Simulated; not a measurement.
This cell of TaC (rock salt) is off equilibrium:

```xyz
4
Lattice="0.0000 4.4623 4.4623 2.2312 0.0000 2.2312 2.2312 2.2312 0.0000" Properties=species:S:1:pos:R:3 pbc="T T T"
C      0.0000     0.0000     0.0000
C      0.0000     2.2312     2.2312
Ta     1.9012     2.5612     2.2312
Ta     2.2312     4.4623     4.4623
```

These are r2SCAN (plane waves to 500 eV, PAW, scalar-relativistic) values and carry that method's errors. k mesh 7×14×14 (Γ-centred), Fermi-Dirac smearing 0.05 eV. E stands for the smeared free energy. Stress and pressure are positive under compression. With partly filled bands, energies and forces of such displacements shift with the k mesh and the smearing. Spin-orbit coupling is left out, though Ta is heavy. TaC is run without spin polarisation. TaC was relaxed with its symmetry unable to fall.

Question: Predict the force on every atom, in eV/Å.

Answer: 
| atom | Fx | Fy | Fz |
|---|---|---|---|
| C1 | -1.257 | 1.257 | 0.432 |
| C2 | -3.985 | 3.985 | -0.262 |
| Ta3 | 7.228 | -7.228 | -2.150 |
| Ta4 | -1.987 | 1.987 | 1.980 |

Question: Give the stress tensor in GPa and the pressure.

Answer: 
```
   34.6     -0.4     -0.3
   -0.4     34.6      0.3
   -0.3      0.3     -2.4
```
The pressure, a third of the trace, is 22.2 GPa.

Question: In it atom 3 sits (-0.330, 0.330, 0.000) Å away from its relaxed site. What is its energy relative to the relaxed cell?

Answer: 1924 meV/cell.

(For displaced atoms, the force is minus the slope of the energy, and its curvature is a force constant, which sets phonon frequencies.)
